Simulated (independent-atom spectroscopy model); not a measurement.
**Electron backscattering and penetration of PrBPt₂**

Material: PrBPt₂, density 12.925 g/cm³ (from a DFT-relaxed cell). Monte Carlo simulation with 6000 electron tracks, free-atom Dirac elastic cross sections and the Joy-Luo stopping power; no straggling, secondaries or channelling.

Beam tilt 30° from the normal.

```csv
beam (keV),backscatter coefficient,mean exit energy / beam energy,depth holding 99 % of tracks (nm),median deposition depth (nm),radius holding 90 % of exits (nm)
2,0.46,0.72,30,7.5,13
5,0.48,0.76,98,26,48
20,0.51,0.78,750,210,400
```

Run: 0.82 s of CPU time on 1 thread of Intel(R) Xeon(R) Processor @ 2.60GHz (shared host), peak memory 0.87 GiB.
